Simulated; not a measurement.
**Question.** Name crystals whose computed values (DFT-PBEsol with PAW potentials) fall in these windows: B₀ by P(V) fit (GPa) 95 to 120; Θ_D (K) 240 to 300.

**Answer.** 

```tsv
crystal	B₀ by P(V) fit (GPa)	Θ_D (K)
ZnAg, P-6m2 (Zn on 1a, Ag on 1d)	109	264
SnPd, Pnma (Sn on 4c, Pd on 4c)	112	252
ScAu, CsCl type	117	244
Al2Au, fluorite or antifluorite type	115	294
NiBi, NiAs type	107	241
```
Others may fit too.

Standing as an ambient phase not checked: ZnAg, P-6m2 (Zn on 1a, Ag on 1d); SnPd, Pnma (Sn on 4c, Pd on 4c); ScAu, CsCl type; NiBi, NiAs type. Perhaps ordered models of mixed-site phases: ZnAg, P-6m2 (Zn on 1a, Ag on 1d). All cells were relaxed under the symmetry of their starts (and spin orders); stability against distortions was not tested throughout. Rows with no word on spin ran without spin polarisation. Spin–orbit coupling is left out wherever it is not named.

Potentials: the later of the program's two PAW sets.
